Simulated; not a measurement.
TlBr (CsCl type, Pm-3m) under volume change, the unnamed program at the r²SCAN level (PAW), scaled uniformly.

```json
[
 {"V (Å³/atom)": "29.040", "E − E(relaxed) (meV/atom)": "24.1", "P (GPa)": "2.95"},
 {"V (Å³/atom)": "29.998", "E − E(relaxed) (meV/atom)": "10.0", "P (GPa)": "1.78"},
 {"V (Å³/atom)": "30.955", "E − E(relaxed) (meV/atom)": "2.4", "P (GPa)": "0.81"},
 {"V (Å³/atom)": "31.912", "E − E(relaxed) (meV/atom)": "0.0", "P (GPa)": "0.00"},
 {"V (Å³/atom)": "32.870", "E − E(relaxed) (meV/atom)": "2.0", "P (GPa)": "-0.67"},
 {"V (Å³/atom)": "33.827", "E − E(relaxed) (meV/atom)": "7.8", "P (GPa)": "-1.23"},
 {"V (Å³/atom)": "34.785", "E − E(relaxed) (meV/atom)": "16.6", "P (GPa)": "-1.70"}
]
```

**Question.** What does a third-order Birch–Murnaghan fit give for V₀, B₀ and B′?

**Answer.** V₀ = 31.92 Å³/atom, B₀ = 24.6 GPa, B′ = 5.1.

The cell was relaxed with r²SCAN under the symmetry of its start. Scalar-relativistic: spin–orbit coupling is off unless named, which matters more the heavier the elements.

Potentials: the later of the program's two PAW sets.
